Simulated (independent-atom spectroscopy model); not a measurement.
Data sheet for Li₂ZrO₃ from an independent-atom model

Density 4.162 g/cm³ (from a cell in the Crystallography Open Database); formula mass 153 g/mol; mass fractions Li 9.1 %, Zr 59.6 %, O 31.4 %.

**Ion backscattering.** Calculated for a thin film: kinematic factor at the mean atomic weight, Rutherford cross section in the laboratory frame with L'Ecuyer screening, area = atoms × cross section. Energy loss, isotope splitting and nuclear resonances are left out, resolution is ideal, and atoms about as light as the ion give no peak.

Conditions: 3 MeV ⁷Li ions, scattering angle 170°.

| energy (keV) | assignment | relative intensity | kinematic factor | cross section (b/sr) |
| --- | --- | --- | --- | --- |
| 463 | O | 8.0 | 0.1544 | 0.0552 |
| 2209 | Zr | 100.0 | 0.7365 | 2.07 |

**Neutron scattering length density.** Calculated from tabulated bound coherent scattering lengths (real part) and cross sections, with absorption scaled as 1/v; nuclear scattering only.

Wavelength 0.5 Å.

| Quantity | Value |
| --- | --- |
| Scattering length density | 3.40 × 10⁻⁶ Å⁻² |
| Critical q | 0.0131 Å⁻¹ |
| Absorption coefficient | 0.643 cm⁻¹ |
| Incoherent coefficient | 0.0305 cm⁻¹ |
| N × coherent cross section (no crystal structure) | 0.328 cm⁻¹ |
| 1/e length, absorption and incoherent | 14.9 mm |
| X-ray scattering length density at Cu Kα (rₑNΣf₁, Henke) | 32.3 × 10⁻⁶ Å⁻² |
